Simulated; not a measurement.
A starting guess for AlN:

```xyz
12
Lattice="5.3740 0.0000 0.0000 0.0000 5.3740 0.0000 0.0000 0.0000 5.3740" Properties=species:S:1:pos:R:3 pbc="T T T"
Al     1.3435     2.6870     0.0000
Al     4.0305     2.6870     0.0000
Al     0.0000     1.3435     2.6870
Al     0.0000     4.0305     2.6870
Al     2.6870     0.0000     1.3435
Al     2.6870     0.0000     4.0305
N      2.6870     1.3435     0.0000
N      2.6870     4.0305     0.0000
N      0.0000     2.6870     1.3435
N      0.0000     2.6870     4.0305
N      1.3435     0.0000     2.6870
N      4.0305     0.0000     2.6870
```

Problem. What pressure does r²SCAN (plane waves, PAW) find here?

Solution. -4.1 GPa.

Problem. Cell and atoms are relaxed under the start's symmetry. What changes?

Solution. The volume shrinks by 2.5 % and the energy changes by -4 meV/atom; space group Pm-3n. Structure at the end of this first relaxation, on a coarse k-mesh:
```xyz
12
Lattice="5.3284 0.0000 0.0000 0.0000 5.3284 0.0000 0.0000 0.0000 5.3284" Properties=species:S:1:pos:R:3 pbc="T T T"
Al     1.3321     2.6642     0.0000
Al     3.9963     2.6642     0.0000
Al     0.0000     1.3321     2.6642
Al     0.0000     3.9963     2.6642
Al     2.6642     0.0000     1.3321
Al     2.6642     0.0000     3.9963
N      2.6642     1.3321     0.0000
N      2.6642     3.9963     0.0000
N      0.0000     2.6642     1.3321
N      0.0000     2.6642     3.9963
N      1.3321     0.0000     2.6642
N      3.9963     0.0000     2.6642
```

The start of the workflow was typed in or built on a structure type; neither database checked (COD, Materials Project) lists it. It is not the phase usual at ambient conditions (wurtzite, space group No. 186). The r²SCAN relaxation kept the symmetry of its start; its stability against distortions is not shown here.

Potentials: the earlier of the program's two PAW sets. The files were generated under PBE; for other functionals the program regenerates the frozen cores, and for LDA and PBEsol the local potential too.
